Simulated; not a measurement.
An input:

Input:
```yaml
crystal:
  lattice:
    - [5.0178066179, 0.0, 0.0]
    - [0.0, 5.0178066179, 0.0]
    - [0.0, 0.0, 5.0178066179]
  atoms:
    - { symbol: Pr, position: [0.0, 0.5, 0.5] }
    - { symbol: Pr, position: [0.5, 0.0, 0.5] }
    - { symbol: Pr, position: [0.5, 0.5, 0.0] }
    - { symbol: In, position: [0.0, 0.0, 0.0] }
kpoints:
  mp_grid: { grid: [8, 8, 8] }
hamiltonian:
  xc: r2scan
  pseudopotentials: { kind: paw }
magnetization: { spin_polarized: true }
scf:
  occupations: { method: gaussian, width: 0.1 }
relax:
  f_tol: 0.01
  max_steps: 60
  cell: { stress_tol: 0.008 }
output: { eigenvalues: true, populations: true }
```

Problem. How many symmetry operations and irreducible k-points will the run report?

Solution. 48 operations, 35 of 512 k-points.

Problem. With a cutoff of 500 eV, how many plane waves at Γ?

Solution. 3191.

It took about 4 core-minutes (a rough figure) on shared server cores.

Space group Pm-3m (Cu3Au type). The first step of the workflow began from a Materials Project structure, measured or hypothetical; the Crystallography Open Database files this formula in space group No. 221, but the cells were not matched. Its standing as an ambient phase is unchecked. Symmetry was held in the r²SCAN relaxation; whether a distortion lowers the energy is not shown. The run started spin-polarised, from site moments left out of the input above, and ended ferromagnetic, the only order run, not a proven ground state. Caveat: open 4f shells can settle in a state that is not the lowest. No Hubbard U is applied. Scalar-relativistic: spin–orbit coupling is off unless named, which matters more the heavier the elements.

Potentials: the later of the program's two PAW sets.

The program is a plane-wave DFT code.
